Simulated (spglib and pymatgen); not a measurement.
```yaml
crystal:
  lattice:
    - [3.88993, 0.00000, 0.00000]
    - [0.00000, 3.88993, 0.00000]
    - [0.00000, 0.00000, 3.88993]
  atoms:
    - { symbol: Al, position: [0.00000, 0.00000, 0.00000] }
    - { symbol: Pt, position: [0.00000, 0.50000, 0.50000] }
    - { symbol: Pt, position: [0.50000, 0.00000, 0.50000] }
    - { symbol: Pt, position: [0.50000, 0.50000, 0.00000] }
```

**Question.** Give it as an XYZ file.

**Answer.** 
```xyz
4
Lattice="3.8899 0.0000 0.0000 0.0000 3.8899 0.0000 0.0000 0.0000 3.8899" Properties=species:S:1:pos:R:3 pbc="T T T"
Al     0.0000     0.0000     0.0000
Pt     0.0000     1.9450     1.9450
Pt     1.9450     0.0000     1.9450
Pt     1.9450     1.9450     0.0000
```

Coordinates from mp-188 of the Materials Project (computed, not measured). Analysis: spglib and pymatgen, 0.01 Å.
